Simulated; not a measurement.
# zincblende-structured NdC

The computed numbers are results of r²SCAN, scalar-relativistic (collinear spin) in a plane-wave PAW code at 500 eV, 10×10×10 k-mesh, Gaussian smearing of 0.05 eV. The datasets are the program's generated set soft_2.

```cif
data_structure
_symmetry_space_group_name_H-M 'P 1'
_symmetry_Int_Tables_number 1
_cell_length_a 3.9358
_cell_length_b 3.9358
_cell_length_c 3.9358
_cell_angle_alpha 60.000
_cell_angle_beta 60.000
_cell_angle_gamma 60.000
_cell_volume 43.11
loop_
_atom_site_label
_atom_site_type_symbol
_atom_site_fract_x
_atom_site_fract_y
_atom_site_fract_z
_atom_site_occupancy
Nd1 Nd 0.00000 0.00000 0.00000 1
C1 C 0.25000 0.25000 0.25000 1
```

The cell came from substitution into a structure type; whether the compound takes it is for experiment to say.

Magnetic state: ferromagnetic, site spin moments Nd 2.79; C -0.33 μB.

The cell is relaxed to zero pressure at this level.

Path: Γ–X–U | K–Γ–L–W–X, with Γ = (0.000, 0.000, 0.000), X = (-0.500, -0.500, 0.000), U = (-0.375, -0.375, 0.250), K = (-0.375, 0.000, 0.375), L = (0.000, 0.000, 0.500), W = (-0.500, -0.250, 0.250) in reciprocal vectors of the calculation's cell.

Problem. Is it a metal or an insulator, and if it has a gap, where are the band edges on this path?

Solution. A metal: bands cross the Fermi level.

Bands as a text map, energy in eV from the Fermi level (dashes), each leg drawn with the same width, + spin up, o spin down, # both:
```
  2.86 |ooooooooooooooooo oooooooooo        #ooooooooooo
  2.57 |oooo#oo##ooooooo#oooooooooooooooooooo#oooooooo##
  2.29 |     +#oo####### oo              ooooo########oo
  2.00 |  oooo++++++++++o  oo     ooooooo    +++++++++++
  1.71 |+#++++ +++      +++++##+##+++      ++     ++++++
  1.43 |#++++++++++++++++++++++#++++++++++++++++++++++++
  1.14 |  +++  +++       +++++    +++++++++++        +++
  0.86 |++    +   ++++        ++++            +++++++   
  0.57 |     +++++++  +++                   ++      ++++
  0.29 |    ++oooooo#+++                   + ooooo##oooo
  0.00 |-----o------oooo+++---------------+-o----+-oo---
 -0.29 |   ++           o+ ++      +++++++ o+++++ o     
 -0.57 |++++o            o   ++++++   #####+     o      
 -0.86 |++++++++++++++++ +#++++++++++#++++#+++ooo+++++++
 -1.14 |   #++++++++++++++oo#      +##########++++++++++
 -1.43 |++#++            #++o#++++###+++++++++###       
 -1.71 |##            ++#  #########             #      
 -2.00 |  #         +#oo                          #+    
 -2.29 |   ##++ ++##o                              o#++ 
 -2.57 |     oo#oo                                   oo#
 -2.86 |                                                
 -3.14 |                                                
 -3.43 |                                                
 -3.71 |                                                
 -4.00 |                                                
 -4.29 |                                                
 -4.57 |                                                
 -4.86 |                                                
        Γ      X      UK       Γ       L       W       X
```

For elements this heavy, spin–orbit coupling would shift levels and gaps; it isn't included here. The run wasn't fully tested for a lower electronic state. The order of the orbitals lowers the symmetry, along an axis that is one of several equivalent ones. Site moments are of spin, integrated over atomic spheres. Only parallel moments were tried, so the real magnetic order may be another.

A lower state of the open shells can't be excluded, and forces and pressures are less sure for it.

Run time: the run behind this (2 atoms in its input, 2 SCF iterations) took 41 s of wall time on 2 threads of Arm Neoverse V2, with a peak memory of 0.81 GiB. Command: `dft run input.yaml --threads 2 --pin off --max-ram 2662MiB --backend cpu --events-out ev --progress --plain --runs-dir out`. The host was shared with other jobs. The program was a development build.
